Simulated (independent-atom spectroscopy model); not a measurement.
## K₄Br₂O: calculated X-ray and electron spectroscopy data

Density 2.522 g/cm³ (from a cell in the Crystallography Open Database); formula mass 332 g/mol; mass fractions K 47.1 %, Br 48.1 %, O 4.8 %.

**X-ray fluorescence.** Simulated primary fluorescence of a thick homogeneous sample (Sherman equation, xraylib cascade cross sections); no secondary enhancement or detector response. Only a fixed set of main lines is modelled (Kα, Kβ; from Sc Lℓ, Lη, Lα, Lβ1-4,6,15, Lγ1-3; from Gd Mα and Mβ, which are rough), and Siegbahn partners within 80 eV are merged at their weighted mean. Lines under 1 keV or 0.3 % are left out.

Conditions: 22.163 keV photons, incidence 90°, take-off 30° from the surface.

| energy (keV) | assignment | relative intensity | depth (μm) |
| --- | --- | --- | --- |
| 3.313 | K Kα1,2 | 0.42 | 3.6 |
| 11.908 | Br Kα1,2 | 100.0 | 40 |
| 13.290 | Br Kβ1,3 | 19.1 | 51 |
| 13.469 | Br Kβ2 | 1.5 | 52 |

The depth is the 1/e sampling depth of each line in this geometry.

**Electron mean free paths.** Computed with TPP-2M (inelastic) and free-atom Dirac partial waves (elastic, transport); the effective attenuation length for overlayers is L = λ(1 − 0.738 ω) with albedo ω = λ/(λ + λ_tr). The TPP-2M gap parameter is set to 0, which shortens the paths if the solid is an insulator. Both formulas are extrapolated above 2 keV.

TPP-2M valence count per formula unit: 24; free-electron plasmon energy 12.3 eV.

```tsv
energy (eV)	inelastic λ (nm)	elastic (nm)	transport (nm)	albedo	attenuation length (nm)
100	0.563	0.509	1.32	0.299	0.439
200	0.832	0.747	2.17	0.277	0.662
862	2.36	1.69	10.9	0.178	2.05
1200	3.06	2.07	17.0	0.153	2.72
1400	3.46	2.28	21.0	0.142	3.10
1540	3.73	2.42	23.9	0.135	3.36
2000	4.61	2.87	34.9	0.117	4.22
8000	14.7	7.77	300	0.047	14.2
```

**Electron-excited X-ray lines.** Line intensities are computed for a thin foil, without absorption or detector efficiency. Only a fixed set of main lines is modelled (Kα, Kβ; from Sc Lℓ, Lη, Lα, Lβ1-4,6,15, Lγ1-3; from Gd Mα and Mβ, which are rough), and Siegbahn partners within 80 eV are merged at their weighted mean. Lines under 0.5 % are left out.

Conditions: 200 keV beam, spectrum up to 20 keV.

```
energy (keV)  assignment  relative intensity
       0.525     O Kα1,2                12.9
       1.293       Br Lℓ                 2.2
       1.339       Br Lη                0.85
       1.481    Br Lα1,2                52.1
       1.526      Br Lβ1                22.4
       1.598    Br Lβ3,4                 3.0
       3.313     K Kα1,2               100.0
       3.590     K Kβ1,3                11.6
      11.908    Br Kα1,2                36.6
      13.290    Br Kβ1,3                 5.6
```

**Photoelectron survey.** Peak areas are calculated for a homogeneous solid (computed cross sections, dipole angular factors, TPP-2M paths, tabulated binding energies of the elements, no chemical shifts). The TPP-2M gap parameter is set to 0, which shortens the paths if the solid is an insulator. Listed are full shells bound by more than 14 eV, with kinetic energy above 150 eV and area above 1 % of the strongest (a doublet is listed only if both partners pass the cuts on binding and kinetic energy, and then whole if its stronger partner passes 1 %); Auger lines and the 2s levels of N, O and F are left out, and shallow levels are bands in real solids.

Conditions: photon energy 1486.7 eV, 90° between source and analyser.

```tsv
binding energy (eV)	assignment	relative intensity
18.3	K 3p	16.1
27.0	Br 4s	4.7
34.8	K 3s	14.5
69.0	Br 3d5/2	35.2
70.0	Br 3d3/2	24.3
182.0	Br 3p3/2	72.0
189.0	Br 3p1/2	37.0
257.0	Br 3s	34.4
294.6	K 2p3/2	100.0
297.3	K 2p1/2	51.2
378.6	K 2s	94.8
532.0	O 1s	26.5
```
